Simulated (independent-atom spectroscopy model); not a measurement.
**X-ray reflectivity of AlN / InP**

Simulated: specular X-ray reflectivity by Parratt recursion with Névot-Croce roughness and Henke factors; no beam divergence or background; θ is the grazing angle of incidence, not 2θ. Photon energy 17479.3 eV; layers from the top.

```
layer  density (g/cm³)  thickness (nm)  roughness of its top (nm)
  AlN             3.02              12                       0.47
  InP             4.81       substrate                       0.47
```

(θ (°), log₁₀ R): (0.090, 0.00), (0.130, -0.06), (0.170, -1.55), (0.210, -1.76), (0.250, -2.53), (0.290, -3.27), (0.330, -2.88), (0.370, -3.01), (0.410, -3.60), (0.450, -4.15), (0.490, -3.75), (0.530, -3.79), (0.570, -4.26), (0.610, -4.90), (0.650, -4.48), (0.690, -4.43), (0.730, -4.81), (0.770, -5.51), (0.810, -5.17), (0.850, -5.03), (0.890, -5.32), (0.930, -6.02), (0.970, -5.86), (1.010, -5.62), (1.050, -5.83), (1.090, -6.47), (1.130, -6.56), (1.170, -6.24), (1.210, -6.36), (1.250, -6.91), (1.290, -7.29), (1.330, -6.89), (1.370, -6.93), (1.410, -7.38), (1.450, -7.99), (1.490, -7.59), (1.530, -7.53), (1.570, -7.90), (1.610, -8.62), (1.650, -8.34), (1.690, -8.19), (1.730, -8.47)

The reflectivity stays below one half from 0.17° on. Away from its ends the grid shows 9 minima deeper than 0.02 in log₁₀ R, and log₁₀ R is -8.5 at 1.73°.
